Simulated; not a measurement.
MgCdS and its competing phases

Computed with DFT PBE, scalar-relativistic, plane waves, PAW. All cells share a 420 eV cutoff and Γ-centred k meshes spaced at most about 0.3 Å⁻¹ (about 0.25 or finer for metals, 2π included). No spin polarisation.

The zero of energy is the elements' standard structures at the same level; no fitted shifts are applied.

Temperature and zero-point effects are left out. The reference form of S is held partly by dispersion forces, which this level lacks.

The competitors are the elements and 16 reference phases of this chemical system (from databases or known types, among them Cd2S, CdS, CdS2, Mg15Cd, Mg2Cd, Mg3Cd, Mg5Cd, Mg7Cd), relaxed at the same level; other known phases may be missing.

The candidate was reached from: a relaxed cell, shaken at random and relaxed again.

```
CELL_PARAMETERS angstrom
3.74140 0.00000 0.00000
-1.87070 3.24015 0.00000
0.00000 0.00000 5.53745
ATOMIC_POSITIONS crystal
Mg 0.00000 0.00000 0.40126
Cd 0.33333 0.66667 0.97576
S 0.66667 0.33333 0.62298
```

Question: Where does it stand against these competitors?

Answer: Not stable. Its formation energy is -0.653 eV/atom. The lowest competing mixture at this composition is this:

```tsv
phase	space group	source	share of atoms	ΔE_f (eV/atom)
Cd	-	element	0.3333	-0.0060
MgS	Fm-3m (No. 225)	textbook type	0.6667	-1.444
```

The lowest database cell of Cd (-0.0060) lies slightly below the reference, hence the non-zero entry.

The mixture lies at -0.965 eV/atom, and the candidate lies 0.31 eV/atom above it. The candidate matches no cell in the subsets of the Crystallography Open Database and the Materials Project at hand. A phase this far over the hull is unlikely to be made.
